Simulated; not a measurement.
The start is a relaxed CoAs cell, doubled along one cell vector, shaken by Gaussian noise of σ = 0.08 Å a coordinate. A full variable-cell relaxation at zero pressure is run with PBEsol (plane waves to 420 eV, PAW, scalar-relativistic). The first steps use a coarse 3×6×8 k-mesh.

The start:
```
CoAs
1.0
    5.82451    -6.06833     0.00000
    2.91226     3.03417     0.00000
    0.00000     0.00000     2.86240
As Co
4 4
Direct
  0.11766   0.28204   0.53678
  0.61714   0.28058   0.49055
  0.38589   0.71462   0.51133
  0.89417   0.75279   0.48391
  0.12743   0.73739   0.04615
  0.63242   0.71362   0.00123
  0.36015   0.26413   0.95747
  0.84710   0.27282   0.95402
```
Spin-polarised start, with parallel moments on Co.

Task: What pressure does the first self-consistent step give?

Result: +4 GPa (positive: the cell is compressed).

Task: Which atoms feel the largest initial force, and how large is it?

Result: About 1.5 eV/Å, on As3 (atoms numbered as listed).

Task: By how much does the energy per atom fall from start to end?

Result: 0.21 eV/atom.

Task: How does the volume change?

Result: +3.5 %, from 12.65 to 13.09 Å³/atom.

Task: Is the parent structure recovered?

Result: It does not go back: it reaches P-1 (No. 2), 0.15 eV/atom below the parent.

Task: What magnetic moments remain?

Result: Zero (the starting moments vanished).

Task: Give the final cell and atomic positions.

Result: 
```
CELL_PARAMETERS angstrom
      3.13123     0.00000     0.00000
     -0.41843     4.21742     0.00000
     -1.29523    -0.84845     3.96481
ATOMIC_POSITIONS crystal
  As 0.84019 0.22170 0.75785
  As 0.15981 0.77830 0.24215
  Co 0.45378 0.68785 0.79561
  Co 0.54622 0.31215 0.20439
```

Final values are on a 12×9×9 k-mesh of the relaxed cell. No spin polarisation in the result: the starting moments vanished. A magnetic state may lie lower.

The relaxed structure here is a generated cell of CoAs: the first start was made by placing the elements on the sites of a structure type, and the end was not matched to a known phase here, so it may be hypothetical.
